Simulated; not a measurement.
**RuS2 — electric field gradients**

The cell is a structure deposited in the COD, ions relaxed with PBE at fixed cell.

Space group Pa-3 (No. 205); a = 5.6106 Å.

```csv
site,Wyckoff,site symmetry,x,y,z
Ru,4a,.-3.,0.0000,0.0000,0.0000
S,8c,.3.,0.3868,0.3868,0.3868
```

One atom of each set is listed.

All values are calculated (DFT, PBE, plane waves and PAW, scalar-relativistic, collinear spin, 420 eV cutoff, Γ-centred 5×5×5 k-points, Fermi–Dirac smearing 0.02 eV), not measured. Start moments as typed (μB): 2 on each Ru, none on the rest.

Conventions: |V_zz| ≥ |V_yy| ≥ |V_xx|, η = (V_xx − V_yy)/V_zz, C_Q = eQV_zz/h.

⁹⁹Ru: I = 5/2, Q = 79.00 mb; ³³S: I = 3/2, Q = -69.40 mb. Q values from Pyykkö, Mol. Phys. 116, 1328 (2018).

(1) What field gradients does the calculation give at each kind of site?

## Answers

(1) 

```tsv
site	atoms	first shell	V_zz (10²¹ V/m²)	η	C_Q (MHz)
Ru	4	6 S at 2.35 Å	-4.89	0.00	-9.33
S	8	1 S at 2.20 Å, 3 Ru at 2.35 Å	14.43	0.00	-24.2
```

An axis of threefold or higher order runs through Ru and S, so V_zz lies along it and η is zero. The structure holds S–S bonds (2.20 Å).

Without spin–orbit coupling (the program notes it for Ru) the gradients can shift by some per cent, and by up to a factor of two, as the program warns. With these PAW files V_zz is typically within 2 to 3 % of all-electron values, but misses above 10 % occur on Ru. The start moments die out, and the run ends without spin.

The relaxation (4 steps) took 2.2 min of wall time (2.1 min of CPU time) and 0.6 GiB at its peak, on 1 thread of Arm Neoverse N1 (aarch64; 36 cores open to the job, memory cap 3.0 GiB, no GPU), a shared host with a load of 0.9 a core.
